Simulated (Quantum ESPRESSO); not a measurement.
```xyz
4
Lattice="2.5730 -1.5042 0.0000 2.5730 1.5042 0.0000 -2.5522 0.0000 4.2435" Properties=species:S:1:pos:R:3 pbc="T T T"
Li     0.0000     0.0000     0.0000
H     -1.2761     0.0000     2.1218
F     -0.8683     0.0000     3.1908
F      3.4620     0.0000     1.0528
```
The cell was made here from a computed Materials Project entry: strained by -2 % along the unique axis and by +1 % across it, atoms relaxed (PBE without dispersion, pw.x of a modified build of Quantum ESPRESSO, symmetry kept). The parent is LiHF2 in C2/m; whether this form has been observed was not checked. Stability against distortions was not tested.

A lattice sum over point charges, one formal value an element (Li +1, H +1, F -1), with no Sternheimer factor, costs far less than a self-consistent run. Taken along the main axis of each site's self-consistent tensor, it gives:

| site | V along that axis, point charges (a.u.) |
|---|---|
| H (atom 2) | -0.373 |
| F (atoms 3, 4) | 0.168 |

Task: How do the values of PBE PAW (JTH datasets; density from pw.x of Quantum ESPRESSO, gradients reconstructed from it by a script) compare?

Result: 
```
site  Vzz, PAW (a.u.)  PAW over point charges
----  ---------------  ----------------------
H               0.082                    -0.2
F               1.104                     6.6
```
Along that axis the sign differs on H.  Cores are frozen. Against all-electron runs on small test molecules, this scheme's |Vzz| missed by −3 to +1 % on H, −6 to +4 % (−29 % in KF) on F.
